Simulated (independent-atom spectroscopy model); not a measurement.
**Photoelectron survey of Ba₅Ge₂N₆**

Material: Ba₅Ge₂N₆, density 5.559 g/cm³ (from a DFT-relaxed cell). Peak areas are calculated for a homogeneous solid (computed cross sections, dipole angular factors, TPP-2M paths, tabulated binding energies of the elements, no chemical shifts). The TPP-2M gap parameter is set to 0, which shortens the paths if the solid is an insulator. At this photon energy non-dipole terms are ignored and TPP-2M is extrapolated. Listed are full shells bound by more than 14 eV, with kinetic energy above 150 eV and area above 1 % of the strongest (a doublet is listed only if both partners pass the cuts on binding and kinetic energy, and then whole if its stronger partner passes 1 %); Auger lines and the 2s levels of N, O and F are left out, and shallow levels are bands in real solids.

Conditions: photon energy 5414.7 eV, 54.7° between source and analyser.

| binding energy (eV) | assignment | relative intensity |
| --- | --- | --- |
| 14.8 | Ba 5p3/2 | 3.5 |
| 17.0 | Ba 5p1/2 | 2.0 |
| 30.3 | Ba 5s | 2.6 |
| 89.9 | Ba 4d5/2 | 10.8 |
| 92.6 | Ba 4d3/2 | 7.8 |
| 120.8 | Ge 3p3/2 | 4.0 |
| 124.9 | Ge 3p1/2 | 2.2 |
| 178.6 | Ba 4p3/2 | 23.7 |
| 180.1 | Ge 3s | 4.8 |
| 192.0 | Ba 4p1/2 | 13.2 |
| 253.5 | Ba 4s | 13.9 |
| 401.6 | N 1s | 6.0 |
| 780.5 | Ba 3d5/2 | 55.3 |
| 795.7 | Ba 3d3/2 | 39.8 |
| 1063.0 | Ba 3p3/2 | 100.0 |
| 1137.0 | Ba 3p1/2 | 54.7 |
| 1217.0 | Ge 2p3/2 | 26.1 |
| 1248.1 | Ge 2p1/2 | 14.1 |
| 1293.0 | Ba 3s | 49.3 |
| 1414.6 | Ge 2s | 24.9 |

Question: How do the shares of the listed intensity compare with the atomic fractions?

Answer: Ba: 82.1 % of the intensity, 38.5 % of the atoms; Ge: 16.6 % of the intensity, 15.4 % of the atoms; N: 1.3 % of the intensity, 46.2 % of the atoms. Subshell cross sections and mean free paths differ from peak to peak.
